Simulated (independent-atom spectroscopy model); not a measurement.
**Rb₃NaW₂O₈: X-ray fluorescence**

Material: Rb₃NaW₂O₈, density 4.583 g/cm³ (from a DFT-relaxed cell). Calculated with the Sherman equation for a thick sample under monochromatic light: primary fluorescence only, ideal detector. Only a fixed set of main lines is modelled (Kα, Kβ; from Sc Lℓ, Lη, Lα, Lβ1-4,6,15, Lγ1-3; from Gd Mα and Mβ, which are rough), and Siegbahn partners within 80 eV are merged at their weighted mean. Lines under 1 keV or 0.3 % are left out.

Input settings:

```yaml
task: "xrf"
elements: ["Rb", "Na", "W", "O"]
counts: [3, 1, 2, 8]
density: 4.583   # g/cm^3
photon_energy: 20.216   # keV
incidence_angle: 60   # deg
take_off_angle: 40   # deg
```

Conditions: 20.216 keV photons, incidence 60°, take-off 40° from the surface.

```
energy (keV)  assignment  relative intensity  depth (μm)
       1.694    Rb Lα1,2                0.38         1.2
       1.773     W Mα1,2                0.59         1.3
       7.387        W Lℓ                0.97         7.7
       8.391     W Lα1,2                26.7         9.9
       8.724        W Lη                0.52          11
       9.525       W Lβ4                 3.2          12
       9.612       W Lβ6                0.38          13
       9.672       W Lβ1                23.5          13
       9.819       W Lβ3                 4.2          13
       9.960    W Lβ2,15                 6.4          13
      11.285       W Lγ1                 3.5          10
      11.646     W Lγ2,3                 1.3         8.9
      13.375    Rb Kα1,2               100.0          10
      14.958    Rb Kβ1,3                18.9          13
      15.185      Rb Kβ2                 2.2          13
```

The depth is the 1/e sampling depth of each line in this geometry.

No peak is listed for Na, O: its lines are not excited, lie outside the range or fall under the cut.
